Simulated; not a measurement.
Relaxed HgS (zinc blende):

```
HgS
1.0
    0.00000     2.99589     2.99589
    2.99589     0.00000     2.99589
    2.99589     2.99589     0.00000
S Hg
1 1
Cartesian
  1.49795   1.49795   1.49795
  0.00000   0.00000   0.00000
```

The atoms are displaced by Q × the pattern below (from a DFPT mode at Γ, largest move 1; Q in Å), at fixed cell. It is one choice among 3 degenerate patterns.

```csv
atom,x,y,z
S1,0.000,0.000,-1.000
Hg2,0.000,0.000,0.160
```

Computed with PBE (plane waves to 420 eV, PAW, scalar-relativistic). k mesh 10×10×10 (Γ-centred), Fermi-Dirac smearing 0.05 eV. With partly filled bands, energies and forces of such displacements shift with the k mesh and the smearing. At this level the bands of HgS touch or barely overlap. HgS was relaxed with its symmetry unable to fall. Spin-orbit coupling is left out, though Hg is heavy.

```json
[
 {"Q (Å)": "-0.180", "−dE/dQ from forces (eV/Å)": "0.523"},
 {"Q (Å)": "-0.150", "−dE/dQ from forces (eV/Å)": "0.443"},
 {"Q (Å)": "-0.120", "−dE/dQ from forces (eV/Å)": "0.359"},
 {"Q (Å)": "-0.090", "−dE/dQ from forces (eV/Å)": "0.273"},
 {"Q (Å)": "-0.060", "−dE/dQ from forces (eV/Å)": "0.184"},
 {"Q (Å)": "-0.030", "−dE/dQ from forces (eV/Å)": "0.092"},
 {"Q (Å)": "0.000", "−dE/dQ from forces (eV/Å)": "0.000"},
 {"Q (Å)": "0.030", "−dE/dQ from forces (eV/Å)": "-0.092"},
 {"Q (Å)": "0.060", "−dE/dQ from forces (eV/Å)": "-0.184"},
 {"Q (Å)": "0.090", "−dE/dQ from forces (eV/Å)": "-0.273"},
 {"Q (Å)": "0.120", "−dE/dQ from forces (eV/Å)": "-0.359"},
 {"Q (Å)": "0.150", "−dE/dQ from forces (eV/Å)": "-0.443"},
 {"Q (Å)": "0.180", "−dE/dQ from forces (eV/Å)": "-0.523"}
]
```

Q: What harmonic wavenumber does the curvature at Q = 0 give?

A: 150 cm⁻¹. E″ = 3.08 eV/Å², M = Σ mᵢ|uᵢ|² = 37.2 u, ν̃ = 521.5·√(|E″|/M).

(A displaced cell: forces are minus the slopes of the energy, force constants its curvatures, and phonons follow from these.)
